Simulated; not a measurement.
input.yaml:

```yaml
crystal:
  lattice:
    - [0.0, 3.5306337417, 3.5306337417]
    - [3.5306337417, 0.0, 3.5306337417]
    - [3.5306337417, 3.5306337417, 0.0]
  atoms:
    - { symbol: Ac, position: [0.0, 0.0, 0.0] }
    - { symbol: Si, position: [0.25, 0.25, 0.25] }
    - { symbol: Si, position: [0.75, 0.75, 0.75] }
basis:
  ecutwfc: 600
  ecutrho_ratio: 5
kpoints:
  mp_grid: { grid: [8, 8, 8] }
hamiltonian:
  xc: lda
scf:
  occupations: { method: gaussian, width: 0.05 }
output:
  forces: true
  stress: true
  eigenvalues: true
```

The cell came from substitution into a structure type; whether the compound takes it is for experiment to say.

The output:

```
Pseudopotentials: kind: paw
Pseudopotential: Ac, paw, valence charge 21, recommended cutoff 590 eV (normal), Ac.paw
Pseudopotential: Si, paw, valence charge 4, recommended cutoff 420 eV (normal), Si.paw
Crystal: 3 atoms, lattice volume = 88.021 Å³
Basis set: ecut = 600 eV, 2891 PW (Γ)
Bands: 19, of which v1, the nominal top of the filled ones, is band 15 counted from 1 (14 counted from 0)
Symmetry: 48 space group operations
Space group: Fm-3m (ITA 225), of the structure as read, at distance tolerance 4.4e-5 Å
k-points: 29 of 512
Initial density: superposition of atomic densities (chi_scale 0.1, normalization cell, long waves kept (reshape's long-wave potential 0.00 eV rms))
Initial wavefunctions: pseudopotential atomic-orbital guess
Functional: x = slater, c = lda
```

SCF trace (energy estimate counted from the last row):
| iteration | ΔE (eV) | density residual (eV) |
| --- | --- | --- |
| 1 | -0.155 | 4.42e-1 |
| 2 | -0.007 | 3.57e-2 |
| 3 | -2.1e-04 | 2.81e-3 |
| 4 | 5.0e-05 | 3.43e-5 |
| 5 | 0.000 | 6.71e-7 |
| 6 | 0.000 | 1.06e-8 |

```
SCF 1 converged in 6 iterations: F = -16892.299687 eV  dr2 = 1.06e-8
SCF converged after 6 iterations
Free energy (F): -16892.299687 eV
E sigma→0 (E₀):  -16892.297274 eV
Entropy (-TS):   -0.004827 eV (-1.609 meV/atom)
Fermi energy:    8.426664 eV
--- Forces (eV/Å), atoms counted from 1 ---
  atom   1  Ac     0.00000000     0.00000000     0.00000000
  atom   2  Si     0.00000000     0.00000000     0.00000000
  atom   3  Si     0.00000000     0.00000000     0.00000000
--- Stress (GPa, compression-positive) ---
       -0.924160       0.000000       0.000000
        0.000000      -0.924160       0.000000
        0.000000       0.000000      -0.924160
  P = ⅓ Tr σ = -0.9242 GPa (-9.242 kbar)
```

In short (LDA): pressure -0.9 GPa, gap on the mesh zero (metallic).

It took roughly 10 core-seconds on a shared host.

Spin–orbit coupling, which matters for such heavy elements, is left out. The cell is a metal with an odd number of electrons, and spin polarisation wasn't tried.
